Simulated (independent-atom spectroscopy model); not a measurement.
**Lu₂PbS₄: electron backscattering and penetration**

Material: Lu₂PbS₄, density 6.973 g/cm³ (from a DFT-relaxed cell). Monte Carlo simulation with 6000 electron tracks, free-atom Dirac elastic cross sections and the Joy-Luo stopping power; no straggling, secondaries or channelling.

Beam tilt 0° from the normal.

| beam (keV) | backscatter coefficient | mean exit energy / beam energy | depth holding 99 % of tracks (nm) | median deposition depth (nm) | radius holding 90 % of exits (nm) |
| --- | --- | --- | --- | --- | --- |
| 20 | 0.42 | 0.75 | 1400 | 410 | 720 |
| 30 | 0.43 | 0.75 | 2600 | 760 | 1400 |
| 50 | 0.43 | 0.76 | 6200 | 1800 | 3200 |

Run: 2.4 s of CPU time on 1 thread of Intel(R) Xeon(R) Processor @ 2.60GHz (shared host), peak memory 0.87 GiB.
